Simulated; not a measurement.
**GaAs: one structure**

A model phase of GaAs is hexagonal.

Simulated powder pattern, Cu Kα, λ = 1.54184 Å (kinematic, ideal powder, no thermal factors, no anomalous dispersion; the 18 strongest lines at most, above 1 %, up to 2θ = 90°):

```tsv
2θ (°)	I/Imax (%)
27.33	13
30.71	70
39.31	100
48.31	50
50.91	17
56.39	1.6
57.20	9.9
58.34	11
63.97	23
64.53	2.1
72.80	5.7
77.37	1.2
78.07	23
79.05	9.0
80.09	4.4
84.03	21
```

Task: Index the lines and give the lattice centring and cell parameters.

Result: Centring P, a = 3.768 Å, b = 3.768 Å, c = 6.441 Å, α = 90.00°, β = 90.00°, γ = 120.00°. Lines: 27.33° (1 0 -1 0), 30.71° (1 0 -1 1), 39.31° (1 0 -1 2), 48.31° (1 1 -2 0), 50.91° (1 0 -1 3), 56.39° (2 0 -2 0), 57.20° (0004), 58.34° (2 0 -2 1), 63.97° (2 0 -2 2), 64.53° (1 0 -1 4), 72.80° (2 0 -2 3), 77.37° (2 1 -3 0), 78.07° (1 1 -2 4), 79.05° (2 1 -3 1), 80.09° (1 0 -1 5), 84.03° (2 1 -3 2). The structure behind the pattern has space group P6₃/mmc (No. 194); the lines alone need not fix it.

The structure was relaxed: PBE, not spin-polarised, no dispersion term. These elements were put into this structure type; it need not be a real phase. Analysis: spglib and pymatgen, 0.01 Å.
